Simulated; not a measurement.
MnO₂:
```cif
data_MnO2
_chemical_formula_sum 'Mn1 O2'
_space_group_name_H-M_alt 'P-3m1'
_space_group_IT_number 164
_space_group_name_Hall '-P 3 2"'
_cell_length_a 2.84034
_cell_length_b 2.84034
_cell_length_c 5.07907
_cell_angle_alpha 90.000
_cell_angle_beta 90.000
_cell_angle_gamma 120.000
loop_
_atom_site_label
_atom_site_type_symbol
_atom_site_symmetry_multiplicity
_atom_site_Wyckoff_symbol
_atom_site_fract_x
_atom_site_fract_y
_atom_site_fract_z
_atom_site_occupancy
Mn1 Mn 1 b 0.00000 0.00000 0.50000 1
O1 O 2 d 0.66667 0.33333 0.31300 1
```
The run is spin-polarised.

Relaxed at zero pressure with the unnamed program at the PBEsol level (PAW).

Task: The volume is lowered by 6 % and shape and atoms relax at that volume. What pressure results, and how do the axes share the change?

Result: 0.4 GPa; a -0.1 %, b -0.1 %, c -5.9 %; the energy rises by 1 meV/atom.

Task: The gap sampled on the k-mesh is 0.77 eV before. And after?

Result: 0.72 eV.

Task: Give the new structure.

Result: 
Space group P-3m1 (No. 164); a = 2.838 Å, b = 2.838 Å, c = 4.781 Å, α = 90.00°, β = 90.00°, γ = 120.00°

```csv
atom,site,symmetry,x,y,z
Mn,1b,-3m.,0.0000,0.0000,0.5000
O,2d,3m.,0.6667,0.3333,0.3013
```

The phase is kept; no other phase was compared at this pressure.

The workflow started from a Materials Project entry (that database holds measured and hypothetical structures alike); the Crystallography Open Database copy checked does not list it. It is not the phase usual at ambient conditions (space group No. 136). The PBEsol relaxation kept the symmetry of its start; of distortions, only those at the zone centre were tested. Magnetic state: ferromagnetic, chosen from 5 collinear starts compared on coarse meshes (ties went to the first, and starts can fall back to one state), not a proven ground state. No Hubbard U is applied. A crystal of weakly bound layers computed without a dispersion correction: the cell and the soft elastic constants depend strongly on that.

Potentials: the later of the program's two PAW sets.
